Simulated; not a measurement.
KBr (rock salt, Fm-3m) under volume change, plane-wave PAW LDA, scaled uniformly.

```tsv
V (Å³/atom)	E − E(relaxed) (meV/atom)	P (GPa)	gap on the k-mesh (eV)
29.423	20.0	2.42	4.62
30.393	8.3	1.46	4.51
31.363	2.0	0.67	4.41
32.333	0.0	0.00	4.32
33.303	1.7	-0.56	4.24
34.273	6.5	-1.02	4.16
35.243	13.9	-1.41	4.08
```

Problem. What does a third-order Birch–Murnaghan fit give for V₀, B₀ and B′?

Solution. V₀ = 32.33 Å³/atom, B₀ = 20.3 GPa, B′ = 5.0.

Problem. How does the gap respond to pressure near equilibrium?

Solution. dE_g/d ln V ≈ -3.0 eV, so dE_g/dP = −(dE_g/d ln V)/B₀ ≈ 150 meV/GPa (for the gap sampled on this mesh).

The LDA relaxation kept the symmetry of its start; phonons on a q-mesh show no instability. Scalar-relativistic: spin–orbit coupling is off unless named, which matters more the heavier the elements.

Potentials: the later of the program's two PAW sets.
